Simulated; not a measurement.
Problem. Monolayer VGe2P4 (MA2Z4 (prismatic core, outer Z over the empty site)-type, P-6m2 in the vacuum cell, 7 atoms) is relaxed with plane-wave PAW PBE. What in-plane lattice and thickness result?

Solution. a = 3.570 Å; 9.51 Å between the outermost nuclei.

Electronic character: a gap of only about 0.05 eV on the 24×24 k-mesh, as small as the smearing width (0.05 eV), so this run does not settle whether the layer is a narrow-gap semiconductor or a metal. Work function: 5.34 eV. Magnetic order: ferromagnetic. Net moment: 0.14 μB per atom.

The layer was typed in or built on a layer type; whether it exists free-standing was not checked. Symmetry was held in the PBE relaxation; whether a distortion lowers the energy is not shown. Spin order of the final state: ferromagnetic, the only order run, not a proven ground state. The cell computed holds one magnetic atom, so no antiferromagnetic order was within reach.

Potentials: the later of the program's two PAW sets.
